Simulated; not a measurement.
Input:

Input:
```yaml
crystal:
  lattice:
    - [2.7297733672, 0.0, 0.0]
    - [-1.3648866836, 2.3640530826, 0.0]
    - [0.0, 0.0, 4.3059316651]
  atoms:
    - { symbol: Os, position: [0.3333333333, 0.6666666667, 0.75] }
    - { symbol: Os, position: [0.6666666667, 0.3333333333, 0.25] }
kpoints:
  mp_grid: { grid: [17, 17, 10] }
basis: { xc_grid: 2 }
hamiltonian:
  xc: pbesol
  pseudopotentials: { kind: paw }
scf:
  occupations: { method: gaussian, width: 0.1 }
relax:
  f_tol: 0.002
  max_steps: 60
  cell: { stress_tol: 0.015 }
output: { eigenvalues: true }
```

Output (shortened):

```
Pseudopotential: Os, paw, valence charge 16
Functional definition: PBEsol
Crystal: 2 atoms, lattice volume = 27.788 Å³
Basis set: ecut = 420 eV, 537 PW (Γ), exchange–correlation on 40×40×60 points (8 copies of the dense FFT grid, shifted against one another)
Bands: 20, of which v1, the nominal top of the filled ones, is band 16 counted from 1 (15 counted from 0)
Symmetry: 24 space group operations
Space group: P63/mmc (ITA 194), of the structure as read, at distance tolerance 3.0e-5 Å
k-points: 198 of 2890
SCF iter   1: F=—  HF=-22502.121963 eV  |F-HF|=—  |Δ(HF+E_count)|=         —  Δρ=1.09e-2  dr2=1.60e-2  ethr=1.77e-3  ⟨swp⟩=4.7  Hψ=15375  notcnv=0
preconditioner: auto → none
SCF iter   2: F=—  HF=-22502.121075 eV  |F-HF|=—  |Δ(HF+E_count)|=   8.88e-4  Δρ=6.19e-3  dr2=4.94e-3  ethr=4.99e-5  ⟨swp⟩=1.1  Hψ=5701  notcnv=0
SCF iter   3: F=—  HF=-22502.120705 eV  |F-HF|=—  |Δ(HF+E_count)|=   3.70e-4  Δρ=3.14e-4  dr2=1.73e-5  ethr=1.54e-5  ⟨swp⟩=2.0  Hψ=5419  notcnv=0
SCF iter   4: F=—  HF=-22502.120724 eV  |F-HF|=—  |Δ(HF+E_count)|=   1.84e-5  Δρ=5.32e-5  dr2=6.56e-7  ethr=5.42e-8  ⟨swp⟩=2.1  Hψ=5703  notcnv=0
iter 5 did not close the SCF: its close was put off for the readings that it lacked (scf_convergence_deferred on its scf_iter line)
SCF iter   5: F=-22502.120723 eV  HF=-22502.120723 eV  |F-HF|=5.63e-9  |Δ(HF+E_count)|=   1.96e-7  Δρ=7.27e-6  dr2=1.04e-8  ethr=2.05e-9  ⟨swp⟩=2.0  Hψ=5512  notcnv=0
SCF iter   6: F=-22502.120723 eV  HF=-22502.120723 eV  |F-HF|=2.36e-10  |Δ(HF+E_count)|=   2.39e-9  Δρ=1.54e-6  dr2=3.90e-10  ethr=3.24e-11  ⟨swp⟩=2.5  Hψ=12341  notcnv=0
SCF 1 converged in 6 iterations: F = -22502.120723 eV  dr2 = 3.90e-10
relax step   1: F+E_penalty+E_count = -22502.12072349 eV  Δ(F+E_penalty+E_count) = +0.000e0 eV  max|allowed force component| = 6.476e-17 eV/Å  Δτ_max = 0.0000 Å  P = -0.041 GPa  Ω = 27.788 Å³  (6 SCF iters, dr2 threshold 1.00e-7 eV, accepted)
Crystal: 2 atoms, lattice volume = 27.771 Å³
iter 1 solved again at ethr=2.38e-8 eV; its pass at ethr=3.10e-3 eV (dr2=7.61e-6 eV) is discarded
SCF iter   1: F=—  HF=-22502.120657 eV  |F-HF|=—  |Δ(HF+E_count)|=         —  Δρ=2.87e-4  dr2=1.74e-5  ethr=2.38e-8  ⟨swp⟩=3.0  Hψ=21410  notcnv=0
preconditioner: auto → none
SCF iter   2: F=—  HF=-22502.120669 eV  |F-HF|=—  |Δ(HF+E_count)|=   1.21e-5  Δρ=1.10e-4  dr2=1.69e-6  ethr=2.38e-8  ⟨swp⟩=2.1  Hψ=5537  notcnv=0
iter 3 did not close the SCF: its close was put off for the readings that it lacked (scf_convergence_deferred on its scf_iter line)
SCF iter   3: F=-22502.120669 eV  HF=-22502.120669 eV  |F-HF|=1.91e-9  |Δ(HF+E_count)|=   4.25e-7  Δρ=2.12e-5  dr2=3.93e-8  ethr=4.38e-9  ⟨swp⟩=2.7  Hψ=5589  notcnv=0
iter 4 did not close the SCF: its close was put off for the readings that it lacked (scf_convergence_deferred on its scf_iter line)
SCF iter   4: F=-22502.120669 eV  HF=-22502.120669 eV  |F-HF|=3.64e-12  |Δ(HF+E_count)|=  4.33e-10  Δρ=1.69e-6  dr2=1.87e-10  ethr=1.02e-10  ⟨swp⟩=1.7  Hψ=5904  notcnv=0
iter 5 did not close the SCF: its close was put off for the readings that it lacked (scf_convergence_deferred on its scf_iter line)
SCF iter   5: F=-22502.120669 eV  HF=-22502.120669 eV  |F-HF|=1.82e-11  |Δ(HF+E_count)|=  2.55e-11  Δρ=3.16e-7  dr2=2.22e-11  ethr=1.00e-12  ⟨swp⟩=2.4  Hψ=6257  notcnv=0
SCF iter   6: F=-22502.120669 eV  HF=-22502.120669 eV  |F-HF|=3.64e-12  |Δ(HF+E_count)|=  3.64e-12  Δρ=3.46e-8  dr2=6.86e-14  ethr=1.00e-12  ⟨swp⟩=1.0  Hψ=8712  notcnv=0
SCF 2 converged in 6 iterations: F = -22502.120669 eV  dr2 = 6.86e-14
relax step   2: F+E_penalty+E_count = -22502.12066892 eV  Δ(F+E_penalty+E_count) = +5.457e-5 eV  max|allowed force component| = 5.551e-17 eV/Å  Δτ_max = 0.0000 Å  P = +0.153 GPa  Ω = 27.771 Å³  energy of the carried Pulay correction = +6.163e-6 eV  (6 SCF …
Crystal: 2 atoms, lattice volume = 27.783 Å³
iter 1 solved again at ethr=8.24e-9 eV; its pass at ethr=3.10e-3 eV (dr2=2.64e-6 eV) is discarded
SCF iter   1: F=—  HF=-22502.120764 eV  |F-HF|=—  |Δ(HF+E_count)|=         —  Δρ=1.69e-4  dr2=6.06e-6  ethr=8.24e-9  ⟨swp⟩=3.1  Hψ=21894  notcnv=0
preconditioner: auto → none
SCF iter   2: F=—  HF=-22502.120780 eV  |F-HF|=—  |Δ(HF+E_count)|=   1.58e-5  Δρ=6.44e-5  dr2=5.86e-7  ethr=8.24e-9  ⟨swp⟩=2.1  Hψ=5580  notcnv=0
SCF iter   3: F=—  HF=-22502.120780 eV  |F-HF|=—  |Δ(HF+E_count)|=   1.46e-7  Δρ=1.25e-5  dr2=1.37e-8  ethr=1.78e-9  ⟨swp⟩=2.5  Hψ=5514  notcnv=0
SCF iter   4: F=—  HF=-22502.120780 eV  |F-HF|=—  |Δ(HF+E_count)|=  2.40e-10  Δρ=9.73e-7  dr2=5.70e-11  ethr=4.19e-11  ⟨swp⟩=1.3  Hψ=4668  notcnv=0
SCF iter   5: F=—  HF=-22502.120780 eV  |F-HF|=—  |Δ(HF+E_count)|=  2.18e-11  Δρ=1.54e-7  dr2=5.31e-12  ethr=1.00e-12  ⟨swp⟩=1.5  Hψ=4360  notcnv=0
SCF iter   6: F=-22502.120780 eV  HF=-22502.120780 eV  |F-HF|=3.64e-12  |Δ(HF+E_count)|=    0.00e0  Δρ=2.88e-8  dr2=5.03e-14  ethr=1.00e-12  ⟨swp⟩=5.0  Hψ=15340  notcnv=0
SCF 3 converged in 6 iterations: F = -22502.120780 eV  dr2 = 5.03e-14
relax step   3: F+E_penalty+E_count = -22502.12077984 eV  Δ(F+E_penalty+E_count) = -5.636e-5 eV  max|allowed force component| = 4.626e-17 eV/Å  Δτ_max = 0.0000 Å  P = -0.004 GPa  Ω = 27.783 Å³  energy of the carried Pulay correction = +1.305e-6 eV  (6 SCF iters, accepted)
Crystal: 2 atoms, lattice volume = 27.783 Å³
iter 1 solved again at ethr=8.56e-9 eV; its pass at ethr=3.10e-3 eV (dr2=2.74e-6 eV) is discarded
SCF iter   1: F=—  HF=-22502.120760 eV  |F-HF|=—  |Δ(HF+E_count)|=         —  Δρ=2.54e-6  dr2=2.69e-10  ethr=8.56e-9  ⟨swp⟩=3.5  Hψ=27990  notcnv=0
preconditioner: auto → none
SCF iter   2: F=—  HF=-22502.120778 eV  |F-HF|=—  |Δ(HF+E_count)|=   1.80e-5  Δρ=1.29e-6  dr2=6.57e-11  ethr=1.00e-12  ⟨swp⟩=2.8  Hψ=8041  notcnv=0
SCF iter   3: F=—  HF=-22502.120778 eV  |F-HF|=—  |Δ(HF+E_count)|=  7.28e-12  Δρ=2.38e-7  dr2=4.11e-12  ethr=1.00e-12  ⟨swp⟩=1.0  Hψ=3960  notcnv=0
iter 4 did not close the SCF: its close was put off for the readings that it lacked (scf_convergence_deferred on its scf_iter line)
SCF iter   4: F=-22502.120778 eV  HF=-22502.120778 eV  |F-HF|=7.28e-12  |Δ(HF+E_count)|=  7.28e-12  Δρ=3.35e-8  dr2=1.01e-13  ethr=1.00e-12  ⟨swp⟩=1.0  Hψ=3960  notcnv=0
iter 5 did not close the SCF: its close was put off for the readings that it lacked (scf_convergence_deferred on its scf_iter line)
SCF iter   5: F=-22502.120778 eV  HF=-22502.120778 eV  |F-HF|=1.46e-11  |Δ(HF+E_count)|=  3.64e-12  Δρ=1.40e-8  dr2=1.85e-14  ethr=1.00e-12  ⟨swp⟩=1.0  Hψ=3960  notcnv=0
iter 6 did not close the SCF: its close was put off for the readings that it lacked (scf_convergence_deferred on its scf_iter line)
SCF iter   6: F=-22502.120778 eV  HF=-22502.120778 eV  |F-HF|=3.64e-12  |Δ(HF+E_count)|=  3.64e-12  Δρ=2.56e-9  dr2=1.50e-15  ethr=1.00e-12  ⟨swp⟩=1.0  Hψ=3960  notcnv=0
iter 7 did not close the SCF: its close was put off for the readings that it lacked (scf_convergence_deferred on its scf_iter line)
SCF iter   7: F=-22502.120778 eV  HF=-22502.120778 eV  |F-HF|=1.09e-11  |Δ(HF+E_count)|=  7.28e-12  Δρ=3.44e-10  dr2=2.09e-17  ethr=1.00e-12  ⟨swp⟩=1.0  Hψ=3960  notcnv=0
SCF iter   8: F=-22502.120778 eV  HF=-22502.120778 eV  |F-HF|=1.09e-11  |Δ(HF+E_count)|=  7.28e-12  Δρ=1.80e-10  dr2=8.74e-18  ethr=1.00e-12  ⟨swp⟩=1.8  Hψ=9088  notcnv=0
SCF 4 converged in 8 iterations: F = -22502.120778 eV  dr2 = 8.74e-18
relax step   4: F+E_penalty+E_count = -22502.12077810 eV  Δ(F+E_penalty+E_count) = +1.746e-6 eV  max|allowed force component| = 7.864e-17 eV/Å  Δτ_max = 0.0000 Å  P = -0.004 GPa  Ω = 27.783 Å³  stress off target by 4.37e-3 GPa  SCF on the basis re-selected at …
basis re-selected at this cell: Δ(F+E_penalty+E_count) = +1.746e-6 eV, ΔP = +0.000 GPa vs the last step
the relaxation is at rest under the 24 symmetry operations that the run kept from its start: a minimum is not shown …
SCF converged after 8 iterations
Stability not checked: this state was not tested for a lower state beside it, because too few of the mixer's solves of this state at the end of the SCF gave a …
Free energy (F): -22502.120778 eV
Harris-Foulkes:  -22502.120778 eV  (|F-HF|=1.09e-11)
Internal energy: -22502.113981 eV  (E = F + TS)
E sigma→0 (E₀):  -22502.117379 eV
Entropy (-TS):   -0.006797 eV (-3.399 meV/atom)
Fermi energy:    26.110369 eV
--- Per-component energies (eV) ---
  E_band       = -129.147089
  E_kinetic    = 1124.777360
  E_local      = -1557.875036  (includes V_loc(G=0)·N_el)
  E_nonlocal   = 2.728735
  E_hartree    = 646.795013
  E_xc         = -530.929629
  E_vxc        = -568.143581  (∫ρ·V_xc dr)
  E_paw        = -17759.943413  (= ΣΔE_a)
  E_vpaw       = -424.224436  (= ΣTr[D̂ρ^β])
  E_aug_tail   = -0.000158  (compensation charges beyond the density's cutoff)
  E_ewald      = -4428.162719
  E_core_change = 0.495866  (= ΣΔE_core)
  E_smearing   = -0.006797  (= −TS)
  E_closure    = 0.000000  (closes the sum)
  Σ components = -22502.120778   (vs F -22502.120778, Δ=0.00e0)
  [band-id]    e_kinetic+e_local+e_nonlocal+2·e_hartree+e_vxc+e_vpaw+e_augmentation_tail = -129.147089   (vs E_band -129.147089, Δ=1.34e-7)
--- Forces (eV/Å), atoms counted from 1 ---
  atom   1  Os     0.00000000     0.00000000     0.00000000
  atom   2  Os     0.00000000     0.00000000     0.00000000
  max |Σ_I F_I| component: 9.25e-18 eV/Å
--- Stress (GPa, compression-positive) ---
       -0.004370       0.000000       0.000000
        0.000000      -0.004370       0.000000
        0.000000       0.000000      -0.004099
  P = ⅓ Tr σ = -0.0043 GPa (-0.043 kbar)
--- Band table (eV; the first three rows and the last of 198) ---
  k-point 0: bands = ["-60.5581", "-60.4375", "-20.5713", "-19.6131", "-19.6131", "-19.4299", "-19.4299", "-19.3681", "15.0094", "18.1640", "22.9520", "22.9520", "23.2215", "23.8094", "23.8094", "24.4757", "24.4757", "26.0630", "27.7741", "27.7741"]
  k-point 1: bands = ["-60.5551", "-60.4405", "-20.5436", "-19.6087", "-19.6087", "-19.4345", "-19.4345", "-19.3995", "15.1365", "18.1820", "22.8708", "22.8708", "23.1468", "23.7250", "23.7250", "24.6709", "24.6709", "25.6462", "27.7934", "27.7934"]
  k-point 2: bands = ["-60.5466", "-60.4491", "-20.4627", "-19.5958", "-19.5958", "-19.4900", "-19.4476", "-19.4476", "15.5062", "18.2135", "22.7273", "22.7273", "22.9441", "23.5067", "23.5067", "24.6742", "25.1460", "25.1460", "27.8041", "27.8041"]
  k-point 197: bands = ["-60.4308", "-60.4308", "-20.3359", "-20.3359", "-20.0435", "-20.0435", "-19.5843", "-19.5843", "20.0408", "20.0408", "21.1099", "21.1099", "22.5674", "22.5674", "24.6915", "24.6915", "27.7525", "27.7525", "34.1173", "34.1173"]
--- Relaxed structure (3 steps of the walk, 2 accepted, 1 SCFs on fresh bases) ---
  F+E_penalty+E_count = -22502.12077810 eV   max|allowed force component| = 7.864e-17 eV/Å   (the final SCF, on the basis selected at the relaxed cell)
  cell:  # Å, volume = 27.7835 Å³
    - [2.728498771335179, 0.0, 0.0]
    - [-1.3642493856675895, 2.3629492501708924, 0.0]
    - [0.0, 0.0, 4.309313615038729]
  atoms:
    - { symbol: Os, position: [0.33333333333333326, 0.6666666666666665, 0.7499999999999998] }
    - { symbol: Os, position: [0.6666666666666665, 0.33333333333333326, 0.24999999999999997] }
```

Cost: around 40 core-seconds (rough) on shared cores.

Space group P6_3/mmc (hcp (Mg type)). The cell was relaxed with PBEsol under the symmetry of its start. The run is not spin-polarised. Scalar-relativistic: spin–orbit coupling is off unless named, which matters more the heavier the elements.

Potentials: the later of the program's two PAW sets.

The program is a plane-wave DFT code.
